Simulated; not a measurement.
Input file for the program:

Input:
```yaml
crystal:
  lattice:
    - [0.0, 3.7303558268, 3.7303558268]
    - [3.7303558268, 0.0, 3.7303558268]
    - [3.7303558268, 3.7303558268, 0.0]
  atoms:
    - { symbol: Si, position: [0.75, 0.75, 0.75] }
    - { symbol: Si, position: [0.5, 0.5, 0.5] }
    - { symbol: O, position: [0.625, 0.625, 0.125] }
    - { symbol: O, position: [0.625, 0.125, 0.625] }
    - { symbol: O, position: [0.625, 0.625, 0.625] }
    - { symbol: O, position: [0.125, 0.625, 0.625] }
kpoints:
  mp_grid: { grid: [7, 7, 7] }
hamiltonian:
  xc: pbe
  pseudopotentials: { kind: paw }
scf:
  occupations: { method: fixed }
phonons:
  method: dfpt
  response_accuracy: low
  eigenvectors: true
  rigid_motions: translations
  dielectric: true
  raman: true
```

Output (shortened):

```
Pseudopotential: Si, paw, valence charge 4
Pseudopotential: O, paw, valence charge 6
Functional definition: PBE
Crystal: 6 atoms, lattice volume = 103.820 Å³
Basis set: ecut = 420 eV, 2085 PW (Γ), exchange–correlation on 72×72×72 points (8 copies of the dense FFT grid, shifted against one another)
Bands: 22, of which v1, the nominal top of the filled ones, is band 16 counted from 1 (15 counted from 0)
Symmetry: 48 space group operations
k-points: 100 of 343 (irreducible under 2 space group operations, time reversal used)
SCF iter   1: F=—  HF=-3548.112989 eV  |F-HF|=—  |Δ(HF+E_count)|=         —  Δρ=1.64e-3  dr2=2.07e-3  ethr=1.77e-3  ⟨swp⟩=4.9  Hψ=11110  notcnv=0  defer=372
preconditioner: auto → none
SCF iter   2: F=—  HF=-3548.113855 eV  |F-HF|=—  |Δ(HF+E_count)|=   8.66e-4  Δρ=7.32e-4  dr2=3.10e-4  ethr=6.47e-6  ⟨swp⟩=2.7  Hψ=4478  notcnv=0  defer=400
SCF iter   3: F=—  HF=-3548.113913 eV  |F-HF|=—  |Δ(HF+E_count)|=   5.89e-5  Δρ=2.28e-4  dr2=1.79e-5  ethr=9.69e-7  ⟨swp⟩=2.0  Hψ=3471  notcnv=0  defer=386
SCF iter   4: F=—  HF=-3548.114061 eV  |F-HF|=—  |Δ(HF+E_count)|=   1.47e-4  Δρ=4.87e-5  dr2=1.63e-6  ethr=5.58e-8  ⟨swp⟩=2.0  Hψ=3871  notcnv=0  defer=400
SCF iter   5: F=—  HF=-3548.114061 eV  |F-HF|=—  |Δ(HF+E_count)|=   5.74e-7  Δρ=1.57e-5  dr2=1.59e-7  ethr=5.08e-9  ⟨swp⟩=3.0  Hψ=3964  notcnv=0  defer=211
SCF iter   6: F=—  HF=-3548.114061 eV  |F-HF|=—  |Δ(HF+E_count)|=   7.61e-9  Δρ=1.43e-6  dr2=1.11e-9  ethr=4.97e-10  ⟨swp⟩=2.2  Hψ=3424  notcnv=0  defer=215
SCF iter   7: F=-3548.114061 eV  HF=-3548.114061 eV  |F-HF|=2.27e-12  |Δ(HF+E_count)|=  5.06e-10  Δρ=1.88e-7  dr2=2.02e-11  ethr=1.00e-12  ⟨swp⟩=15.0  Hψ=15997  notcnv=0
SCF 1 converged in 7 iterations: F = -3548.114061 eV  dr2 = 2.02e-11
NSCF: frozen V_eff on 8 k-points
DFPT response loops at Γ: preconditioner auto → none (the input reference at scf.mixing.eps_inf says where Resta's filter doesn't serve); β = 0.50 …
── the response to a field inside a basis, on 8×8×8 k-points: an SCF that follows is theirs, and a resumed run solves both again ──
Crystal: 6 atoms, lattice volume = 103.820 Å³
Bands: 17, of which v1, the nominal top of the filled ones, is band 16 counted from 1 (15 counted from 0)
k-points: 60 of 512 (irreducible under 12 space group operations)
SCF iter   1: F=—  HF=-3548.109630 eV  |F-HF|=—  |Δ(HF+E_count)|=         —  Δρ=3.48e-4  dr2=2.51e-5  ethr=1.00e-1
preconditioner: auto → none
SCF iter   2: F=—  HF=-3548.109627 eV  |F-HF|=—  |Δ(HF+E_count)|=   3.51e-6  Δρ=1.40e-4  dr2=7.04e-6  ethr=7.85e-8
SCF iter   3: F=—  HF=-3548.109627 eV  |F-HF|=—  |Δ(HF+E_count)|=   1.57e-7  Δρ=6.69e-5  dr2=9.47e-7  ethr=2.20e-8
SCF iter   4: F=—  HF=-3548.109627 eV  |F-HF|=—  |Δ(HF+E_count)|=   2.04e-8  Δρ=3.98e-6  dr2=5.79e-9  ethr=2.96e-9
SCF iter   5: F=-3548.109627 eV  HF=-3548.109627 eV  |F-HF|=6.14e-11  |Δ(HF+E_count)|=   6.10e-9  Δρ=3.53e-7  dr2=5.44e-11  ethr=1.81e-11
SCF 1 converged in 5 iterations: F = -3548.109627 eV  dr2 = 5.44e-11
DFPT response loops at Γ: mixed as the last ones told, above
DFPT response loops at Γ: mixed as the last ones told, above
DFPT response loops at Γ: mixed as the last ones told, above
SCF converged after 7 iterations
Free energy (F): -3548.114061 eV
Harris-Foulkes:  -3548.114061 eV  (|F-HF|=2.27e-12)
Internal energy: -3548.114061 eV  (E = F + TS)
E sigma→0 (E₀):  -3548.114061 eV
Fermi energy:    0.058755 eV
--- Per-component energies (eV) ---
  E_band       = -221.871145
  E_kinetic    = 803.800606
  E_local      = -2631.789195  (includes V_loc(G=0)·N_el)
  E_nonlocal   = 239.624737
  E_hartree    = 996.415025
  E_xc         = -407.336960
  E_vxc        = -472.662650  (∫ρ·V_xc dr)
  E_paw        = -1662.928675  (= ΣΔE_a)
  E_vpaw       = -153.685217  (= ΣTr[D̂ρ^β])
  E_aug_tail   = 0.010362  (compensation charges beyond the density's cutoff)
  E_ewald      = -885.909962
  E_smearing   =  0.000000  (= −TS)
  E_closure    =  0.000000  (closes the sum)
  Σ components = -3548.114061   (vs F -3548.114061, Δ=0.00e0)
  [band-id]    e_kinetic+e_local+e_nonlocal+2·e_hartree+e_vxc+e_vpaw+e_augmentation_tail = -221.871307   (vs E_band -221.871145, Δ=-1.62e-4)
--- Band table (eV; the first three rows and the last of 100) ---
  k-point 0: bands = ["-19.2670", "-17.2895", "-17.2895", "-17.2895", "-9.9637", "-5.8323", "-5.8323", "-5.8323", "-2.4299", "-2.4299", "-1.9475", "-1.9475", "-1.9475", "0.0529", "0.0529", "0.0529", "5.4303", "8.6017", "8.6937", "8.6937", "8.6937", "12.0294"]
  k-point 1: bands = ["-19.2118", "-17.3933", "-17.2913", "-17.2913", "-9.7857", "-5.9160", "-5.7890", "-5.7890", "-2.4093", "-2.4093", "-2.1521", "-1.9434", "-1.9434", "-0.1136", "-0.1136", "0.0544", "5.7008", "8.6086", "8.9187", "8.9315", "8.9315", "11.1320"]
  k-point 2: bands = ["-19.0637", "-17.6459", "-17.2953", "-17.2953", "-9.3440", "-6.1543", "-5.6884", "-5.6884", "-2.5798", "-2.3510", "-2.3510", "-1.9253", "-1.9253", "-0.5028", "-0.5028", "0.0570", "6.3913", "8.4835", "9.3366", "9.5251", "9.5251", "10.4611"]
  k-point 99: bands = ["-18.7783", "-18.0426", "-17.3094", "-17.3013", "-8.5705", "-6.8498", "-5.5294", "-5.4193", "-2.9152", "-2.4398", "-2.4300", "-1.6752", "-1.5737", "-1.2937", "-0.8046", "-0.2399", "7.7126", "8.8071", "8.9153", "9.7872", "10.5177", "11.2149"]
--- Phonons (Γ-DFPT): 2 representative perturbations + reference, on 100 of 343 k-points (Σ response iterations 6) ---
  ASR residual: 1.934e-4 → 0.000e0 eV/Å²; symmetrization residual: 2.531e-5 eV/Å²
  ASR residual per site (eV/Å²): 1.93e-4 1.93e-4 2.86e-5 2.86e-5 2.86e-5 2.86e-5
  Γ frequencies (cm⁻¹): -86.25 -86.25 -86.25 0.00 0.00 0.00 340.41 340.41 405.07 405.07 405.07 735.43 735.43 735.43 1087.54 1087.54 1087.54 1170.91
  ε∞ (high-frequency dielectric tensor):
        2.084357     0.000000     0.000000
        0.000000     2.084357     0.000000
        0.000000     0.000000     2.084357
  ε⁰ (static dielectric tensor): not given — an optical mode at Γ is not stable, and the ionic part, a sum over the modes at Γ, is formed only where all of …
  softest optical mode at Γ: -86.25 cm⁻¹; the repairs (sum rule, projections) moved no ω² at Γ by more than (3.10 cm⁻¹)²
  Born effective charges Z* (e; rows j = field, columns β = displacement):
    site 0:
         3.49816    0.00000    0.00000
         0.00000    3.49816    0.00000
         0.00000    0.00000    3.49816
    site 1:
         3.49816    0.00000    0.00000
         0.00000    3.49816    0.00000
         0.00000    0.00000    3.49816
    site 2:
        -1.74908   -0.75018    0.75018
        -0.75018   -1.74908    0.75018
         0.75018    0.75018   -1.74908
    site 3:
        -1.74908    0.75018   -0.75018
         0.75018   -1.74908    0.75018
        -0.75018    0.75018   -1.74908
    site 4:
        -1.74908   -0.75018   -0.75018
        -0.75018   -1.74908   -0.75018
        -0.75018   -0.75018   -1.74908
    site 5:
        -1.74908    0.75018    0.75018
         0.75018   -1.74908   -0.75018
         0.75018   -0.75018   -1.74908
  Z* charge neutrality: 3.738e-5 e pre-enforcement
  k-mesh period / interband length: 36.9 Å / 1.06 Å = 34.74 at k = (0.0000, 0.0000, 0.0000), direct gap 5.377 eV — 14 or more, which is no proof of convergence
  Raman tensors (in the event stream and the table raman_tensors.tsv) …
  optical modes at Γ without the LO–TO term, one row a degenerate level:
      ω (cm⁻¹)  modes    IR ((D/Å)²/amu)  static Raman (Å⁴/amu)  depolarisation
        -86.25      3             0.0000                 0.0000               —
        340.41      2             0.0000                 0.0000               —
        405.07      3            28.5083                 0.0000               —
        735.43      3             0.0000                 1.7418           0.750
       1087.54      3           104.2202                 0.0000               —
       1170.91      1             0.0000                 0.0000               —
  optical modes at Γ + LO–TO along q̂ = [1.0000, 0.0000, 0.0000]:
      ω (cm⁻¹)  modes    IR ((D/Å)²/amu)  static Raman (Å⁴/amu)  depolarisation
        -86.25      3             0.0000                 0.0000               —
        340.41      2             0.0000                 0.0000               —
        405.07      2            19.0055                 0.0000               —
        482.62      1             5.0373                 0.0000               —
        735.43      3             0.0000                 1.7418           0.750
       1087.54      2            69.4801                 0.0000               —
       1170.91      1             0.0000                 0.0000               —
       1244.97      1            39.2056                 0.0000               —
  optical modes at Γ + LO–TO along q̂ = [0.0000, 1.0000, 0.0000]:
      ω (cm⁻¹)  modes    IR ((D/Å)²/amu)  static Raman (Å⁴/amu)  depolarisation
        -86.25      3             0.0000                 0.0000               —
        340.41      2             0.0000                 0.0000               —
        405.07      2            19.0055                 0.0000               —
        482.62      1             5.0373                 0.0000               —
        735.43      3             0.0000                 1.7418           0.750
       1087.54      2            69.4801                 0.0000               —
       1170.91      1             0.0000                 0.0000               —
       1244.97      1            39.2056                 0.0000               —
  optical modes at Γ + LO–TO along q̂ = [0.0000, 0.0000, 1.0000]:
      ω (cm⁻¹)  modes    IR ((D/Å)²/amu)  static Raman (Å⁴/amu)  depolarisation
        -86.25      3             0.0000                 0.0000               —
        340.41      2             0.0000                 0.0000               —
        405.07      2            19.0055                 0.0000               —
        482.62      1             5.0373                 0.0000               —
        735.43      3             0.0000                 1.7418           0.750
       1087.54      2            69.4801                 0.0000               —
       1170.91      1             0.0000                 0.0000               —
       1244.97      1            39.2056                 0.0000               —
```

Cost: around 9 core-minutes (rough) on shared cores.

Space group Fd-3m. This is a known high-temperature phase of the composition, computed here at zero pressure and temperature. Symmetry was held in the PBE relaxation. At this level the phase is dynamically unstable (imaginary phonons).

Potentials: the later of the program's two PAW sets.

The program is a plane-wave DFT code.
